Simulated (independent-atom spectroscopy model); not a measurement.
Ion backscattering of Hf₅ZnSb₃

Material: Hf₅ZnSb₃, density 12.089 g/cm³ (from a DFT-relaxed cell). Simulated ion backscattering from a thin film (Rutherford cross sections with L'Ecuyer screening, mean atomic weights, no energy loss or resonances); ideal resolution, and atoms about as light as the ion give no peak.

Conditions: 2 MeV ⁴He ions, scattering angle 150°.

```
energy (keV)  assignment  relative intensity  kinematic factor  cross section (b/sr)
        1591          Zn                 3.5            0.7955                  1.32
        1769          Sb                30.2            0.8845                  3.83
        1839          Hf               100.0            0.9197                  7.59
```
